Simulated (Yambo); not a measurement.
Material: a free-standing WS2 bilayer (symmetry P-3m1, slab cell 28.2 Å high); a = 3.156 Å, b = 3.156 Å, c = 28.200 Å, α = 90.00°, β = 90.00°, γ = 120.00° (6 atoms in the cell). Two neighbouring layers were cut from Materials Project entry mp-224 and relaxed with PBE+D3(BJ) in a cell 28.2 Å high, with the Coulomb interaction truncated along z.

With PBE (pw.x of Quantum ESPRESSO, ONCV potentials, scalar-relativistic), the gap between the mesh's edge points (Γ → (0.167, 0.167)) is 1.354 eV.

Problem. By how much does one-shot G0W0 (Yambo; 6×6×1 Γ-centred k mesh, bands 3 to 171 and a 6 Ry block in the screening, 171 bands in G with the Bruneval-Gonze terminator, plasmon pole fitted at 27.2 eV, slab-truncated Coulomb interaction, stochastic integration of W near q = 0) open this gap, and what gap results?

Solution. The correction is 0.476 eV, giving 1.830 eV, 1.4 times the PBE value.  Convergence of the G0W0 settings was not tested. Without spin-orbit coupling, band edges of such heavy elements can be off by tenths of an eV.
